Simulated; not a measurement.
The relaxed structure here is a generated cell of BP: the first start was made by placing the elements on the sites of a structure type, and the end was not matched to a known phase here, so it may be hypothetical. Known forms of BP include space group No. 216.

A relaxed structure of BP. All values below come from r2SCAN (plane waves to 500 eV, PAW, scalar-relativistic).

```xyz
2
Lattice="0.0000 2.1600 2.1600 2.1600 0.0000 2.1600 2.1600 2.1600 0.0000" Properties=species:S:1:pos:R:3 pbc="T T T"
B      0.0000     0.0000     0.0000
P      2.1600     2.1600     2.1600
```

**Question.** Find the space group and the Wyckoff positions (tolerance 0.01 Å).

**Answer.** Space group Fm-3m (No. 225); a = b = c = 4.320 Å, α = β = γ = 90.00°

| atom | site | symmetry | x | y | z |
|---|---|---|---|---|---|
| B | 4a | m-3m | 0.0000 | 0.0000 | 0.0000 |
| P | 4b | m-3m | 0.5000 | 0.5000 | 0.5000 |

This is the rock salt type.

**Question.** Give the shortest distances between elements (the closest pairs, up to four, under 3.6 Å).

**Answer.** B–P 2.16 Å; P–P 3.05 Å; B–B 3.05 Å.

Volume per atom: 10.08 Å³
Density: 3.44 g/cm³
Band gap: no gap (metallic)
Density of states at the Fermi level: about 0.30 states/eV/atom (0.05 eV Fermi–Dirac broadening, 18×18×18 k-mesh)

No spin polarisation in the result.

The run could not lose the symmetry of its start: the end is stationary, and may be a saddle point rather than a minimum.

All atoms sit on sites fixed by symmetry, so only the cell could relax.
